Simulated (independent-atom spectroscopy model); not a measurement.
**Microprobe k-ratios of Cs₂Pt₃Se₄**

Material: Cs₂Pt₃Se₄, density 7.171 g/cm³ (from a DFT-relaxed cell). k-ratios are calculated against notional pure-element standards by Monte Carlo with 8000 tracks; absorption is included, secondary fluorescence is not, and H to Be give no line.

Beam 25 keV at normal incidence, take-off angle 40°.

| line | mass share (%) | k-ratio | k / mass fraction | escaping fraction | mean depth (nm) |
| --- | --- | --- | --- | --- | --- |
| Cs Lα | 22.8 | 0.192 | 0.84 | 0.69 | 540 |
| Pt Mα | 50.2 | 0.338 | 0.67 | 0.40 | 590 |
| Se Lα | 27.1 | 0.151 | 0.56 | 0.28 | 610 |

Run: 1.2 s of CPU time on 1 thread of Intel(R) Xeon(R) Processor @ 2.60GHz (shared host), peak memory 0.87 GiB. The time includes the standards where they had not yet been cached.
